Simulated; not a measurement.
LaScO2F in space group P4/mmm (No. 123; La on 1d, Sc on 1a, O on 2f, F on 1b) at seven volumes, the unnamed program at the PBEsol level (PAW), shape and atoms relaxed at each. One row is withheld.

```json
[
 {"V (Å³/atom)": "12.253", "P (GPa)": "?"},
 {"V (Å³/atom)": "12.657", "P (GPa)": "10.10"},
 {"V (Å³/atom)": "13.061", "P (GPa)": "4.63"},
 {"V (Å³/atom)": "13.465", "P (GPa)": "0.00"},
 {"V (Å³/atom)": "13.869", "P (GPa)": "-3.93"},
 {"V (Å³/atom)": "14.273", "P (GPa)": "-7.25"},
 {"V (Å³/atom)": "14.677", "P (GPa)": "-10.07"}
]
```

### Question
Fit the shown pressures and predict the withheld one.

### Answer
Third-order Birch–Murnaghan: P = (3/2)B₀(x^(7/2) − x^(5/2))[1 + (3/4)(B′ − 4)(x − 1)] with x = (V₀/V)^(2/3). Least squares on the six rows gives V₀ = 13.465 Å³/atom, B₀ = 141.9 GPa, B′ = 4.52. At V = 12.253, x = 1.0649 and P = 16.58 GPa. The run itself gave 16.55 GPa.

The start of the workflow was typed in or built on a structure type; neither database checked (COD, Materials Project) lists it. Whether it is the stable phase at ambient conditions was not checked. Symmetry was held in the PBEsol relaxation. At this level the phase is dynamically unstable (imaginary phonons). No spin polarisation was allowed. The volume moved by -21 % from the start of the relaxation. Spin–orbit coupling is left out wherever it is not named.

Potentials: the earlier of the program's two PAW sets. The files were generated under PBE; for other functionals the program regenerates the frozen cores, and for LDA and PBEsol the local potential too.
